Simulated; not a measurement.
A relaxation computed with an electronic-structure code, from input to last step.

```yaml
crystal:
  lattice:
    - [4.1289839074, 2.3838699704, 3.7204837991]
    - [-4.1289839074, 2.3838699704, 3.7204837991]
    - [0.0, -4.7677399409, 3.7204837991]
  atoms:
    - { symbol: Br, position: [0.6390489441, 0.6390489441, 0.6390489441] }
    - { symbol: Br, position: [0.3609510559, 0.3609510559, 0.3609510559] }
    - { symbol: Cl, position: [0.0, 0.5, 0.0] }
    - { symbol: Cl, position: [0.0, 0.0, 0.5] }
    - { symbol: Cl, position: [0.5, 0.0, 0.0] }
    - { symbol: Zn, position: [0.0, 0.5, 0.5] }
    - { symbol: Zn, position: [0.5, 0.0, 0.5] }
    - { symbol: Zn, position: [0.5, 0.5, 0.0] }
basis:
  ecutwfc: 420
kpoints:
  mp_grid: { grid: [6, 6, 6] }
hamiltonian:
  xc: pbe
  dispersion: d3bj
scf:
  occupations: { method: gaussian, width: 0.1 }
output:
  forces: true
  stress: true
  eigenvalues: true
relax:
  adjacent_minimum: "off"
  f_tol: 0.025
  max_steps: 70
  cell: { stress_tol: 0.12 }
```

```bash
dft run input.yaml --threads 2 --pin off --max-ram 5120MiB --backend cpu --events-out ev --progress --plain --runs-dir out
```

Theory: DFT PBE+D3(BJ), scalar-relativistic, plane waves, PAW.

Of 6 frames 6 are shown, positions in Å and forces in eV/Å; the SCF threshold varies from step to step. Steps run on the plane waves of an earlier cell, with a Pulay correction in the pressure. The basis is chosen afresh for the last frame, the zero of the energies, and can be on the way; energy and pressure step there, also at an unchanged geometry.

```xyz
8
Lattice="4.1290 2.3839 3.7205 -4.1290 2.3839 3.7205 0.0000 -4.7677 3.7205" Properties=species:S:1:pos:R:3:forces:R:3 pbc="T T T" step=1 free_energy_over_end_meV_per_atom=0.35 pressure_GPa=-0.05
Br    0.0000    0.0000    7.1327    0.0000    0.0000   -0.0330
Br    0.0000    0.0000    4.0287    0.0000    0.0000    0.0330
Cl   -2.0645    1.1919    1.8602    0.0000    0.0000    0.0000
Cl    0.0000   -2.3839    1.8602    0.0000    0.0000    0.0000
Cl    2.0645    1.1919    1.8602    0.0000    0.0000    0.0000
Zn   -2.0645   -1.1919    3.7205    0.0000    0.0000    0.0000
Zn    2.0645   -1.1919    3.7205    0.0000    0.0000    0.0000
Zn    0.0000    2.3839    3.7205    0.0000    0.0000    0.0000
8
Lattice="4.1227 2.3802 3.7306 -4.1227 2.3802 3.7306 0.0000 -4.7605 3.7306" Properties=species:S:1:pos:R:3:forces:R:3 pbc="T T T" step=2 free_energy_over_end_meV_per_atom=0.17 pressure_GPa=-0.01
Br    0.0000    0.0000    7.1436    0.0000    0.0000   -0.0120
Br    0.0000    0.0000    4.0482    0.0000    0.0000    0.0120
Cl   -2.0613    1.1901    1.8653    0.0000    0.0000    0.0000
Cl    0.0000   -2.3802    1.8653    0.0000    0.0000    0.0000
Cl    2.0613    1.1901    1.8653    0.0000    0.0000    0.0000
Zn   -2.0613   -1.1901    3.7306    0.0000    0.0000    0.0000
Zn    2.0613   -1.1901    3.7306    0.0000    0.0000    0.0000
Zn    0.0000    2.3802    3.7306    0.0000    0.0000    0.0000
8
Lattice="4.1021 2.3684 3.7769 -4.1021 2.3684 3.7769 0.0000 -4.7367 3.7769" Properties=species:S:1:pos:R:3:forces:R:3 pbc="T T T" step=3 free_energy_over_end_meV_per_atom=0.18 pressure_GPa=0.07
Br    0.0000    0.0000    7.2207    0.0000    0.0000   -0.0880
Br    0.0000    0.0000    4.1099    0.0000    0.0000    0.0880
Cl   -2.0511    1.1842    1.8884    0.0000    0.0000    0.0000
Cl    0.0000   -2.3684    1.8884    0.0000    0.0000    0.0000
Cl    2.0511    1.1842    1.8884    0.0000    0.0000    0.0000
Zn   -2.0511   -1.1842    3.7769    0.0000    0.0000    0.0000
Zn    2.0511   -1.1842    3.7769    0.0000    0.0000    0.0000
Zn    0.0000    2.3684    3.7769    0.0000    0.0000    0.0000
8
Lattice="4.1071 2.3713 3.7714 -4.1071 2.3713 3.7714 0.0000 -4.7425 3.7714" Properties=species:S:1:pos:R:3:forces:R:3 pbc="T T T" step=4 free_energy_over_end_meV_per_atom=0.06 pressure_GPa=-0.03
Br    0.0000    0.0000    7.1956    0.0000    0.0000    0.0480
Br    0.0000    0.0000    4.1185    0.0000    0.0000   -0.0480
Cl   -2.0536    1.1856    1.8857    0.0000    0.0000    0.0000
Cl    0.0000   -2.3713    1.8857    0.0000    0.0000    0.0000
Cl    2.0536    1.1856    1.8857    0.0000    0.0000    0.0000
Zn   -2.0536   -1.1856    3.7714    0.0000    0.0000    0.0000
Zn    2.0536   -1.1856    3.7714    0.0000    0.0000    0.0000
Zn    0.0000    2.3713    3.7714    0.0000    0.0000    0.0000
8
Lattice="4.1089 2.3723 3.7638 -4.1089 2.3723 3.7638 0.0000 -4.7446 3.7638" Properties=species:S:1:pos:R:3:forces:R:3 pbc="T T T" step=5 free_energy_over_end_meV_per_atom=0.00 pressure_GPa=0.00
Br    0.0000    0.0000    7.1902    0.0000    0.0000    0.0010
Br    0.0000    0.0000    4.1012    0.0000    0.0000   -0.0010
Cl   -2.0545    1.1862    1.8819    0.0000    0.0000    0.0000
Cl    0.0000   -2.3723    1.8819    0.0000    0.0000    0.0000
Cl    2.0545    1.1862    1.8819    0.0000    0.0000    0.0000
Zn   -2.0545   -1.1862    3.7638    0.0000    0.0000    0.0000
Zn    2.0545   -1.1862    3.7638    0.0000    0.0000    0.0000
Zn    0.0000    2.3723    3.7638    0.0000    0.0000    0.0000
8
Lattice="4.1089 2.3723 3.7638 -4.1089 2.3723 3.7638 0.0000 -4.7446 3.7638" Properties=species:S:1:pos:R:3:forces:R:3 pbc="T T T" step=6 free_energy_over_end_meV_per_atom=0.00 pressure_GPa=0.00
Br    0.0000    0.0000    7.1902    0.0000    0.0000    0.0010
Br    0.0000    0.0000    4.1012    0.0000    0.0000   -0.0010
Cl   -2.0545    1.1862    1.8819    0.0000    0.0000    0.0000
Cl    0.0000   -2.3723    1.8819    0.0000    0.0000    0.0000
Cl    2.0545    1.1862    1.8819    0.0000    0.0000    0.0000
Zn   -2.0545   -1.1862    3.7638    0.0000    0.0000    0.0000
Zn    2.0545   -1.1862    3.7638    0.0000    0.0000    0.0000
Zn    0.0000    2.3723    3.7638    0.0000    0.0000    0.0000
```

It took 57 s on 2 threads of Arm Neoverse V2 (shared host), peak memory 0.62 GiB.

